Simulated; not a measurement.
Er4Cl and its competing phases

All numbers below come from DFT PBE, scalar-relativistic, plane waves, PAW, and for the lanthanide a 4f-in-core norm-conserving potential. All cells share a 770 eV cutoff and Γ-centred k meshes spaced at most about 0.3 Å⁻¹ (about 0.25 or finer for metals, 2π included). No spin polarisation.

The zero of energy is the elements' standard structures at the same level (Cl₂ as a molecule); no fitted shifts are applied.

These are static total energies at zero pressure. Weakly bound directions are ill-defined at this level, which has no dispersion term (ErCl3 C2/m).

The competitors are the elements and 1 reference phase of this chemical system (from databases or known types: ErCl3), relaxed at the same level; other known phases may be missing.

The candidate was reached from: Mn4N type (Pm-3m).

Space group Pm-3m (No. 221). a = 5.191 Å, b = 5.191 Å, c = 5.191 Å, α = 90.00°, β = 90.00°, γ = 90.00°
```
atom  site  symmetry       x       y       z
  Er    1a      m-3m  0.0000  0.0000  0.0000
  Er    3c    4/mm.m  0.5000  0.5000  0.0000
  Cl    1b      m-3m  0.5000  0.5000  0.5000
```

The lowest competing mixture at this composition:

| phase | space group | source | share of atoms | ΔE_f (eV/atom) |
| --- | --- | --- | --- | --- |
| Er | - | element | 0.7333 | 0.000 |
| ErCl3 | C2/m (No. 12) | COD | 0.2667 | -2.342 |

Question: What are the hull's energy here, the candidate's formation energy and its margin?

Answer: The hull lies at -0.625 eV/atom, the weighted sum of the last column. The candidate has -0.414 eV/atom, which is 0.21 eV/atom above it. The candidate matches no cell in the subsets of the Crystallography Open Database and the Materials Project at hand. The margin is far too high for a likely synthesis.

The lanthanide is trivalent by construction, without f bands, f moments or other valences. The reference runs of the other elements, and any phases without the lanthanide, used 420 eV, which shifts energies against them by under 10 meV/atom. The lanthanide's reference is the lowest of its hcp, dhcp and fcc cells.
